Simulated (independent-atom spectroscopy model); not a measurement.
# Angle-resolved photoemission from 3.3 nm VO₂ on SrTiO₃

Model calculation of the angle-resolved photoelectron peak ratio of a uniform film on a substrate, with effective attenuation lengths from TPP-2M inelastic mean free paths (nominal band gaps) corrected for elastic scattering by the single-scattering albedo, Dirac-Hartree-Slater cross sections, magic-angle geometry in the dipole approximation. Angles are from the surface normal. Film VO₂ (4.13 g/cm³) on SrTiO₃ (5.12 g/cm³), photon energy 5414.7 eV, peaks V 2s (film) and Ti 1s (substrate).

Attenuation lengths: 7.02 nm for the film peak in the film, 0.927 nm for the substrate peak in the film and 0.856 nm in the substrate.

The ratio is R = R∞·[1 − exp(−d/(L_f cos θ))]/exp(−d/(L_s cos θ)), with L_f and L_s the first two lengths and R∞ = 1.125 the ratio of the bulk signals, which holds the third.

```
emission angle (°)  film/substrate ratio
                 0                  14.8
                10                  15.9
                20                  19.6
                30                  28.7
                40                  53.8
                45                  83.9
                50                   148
```
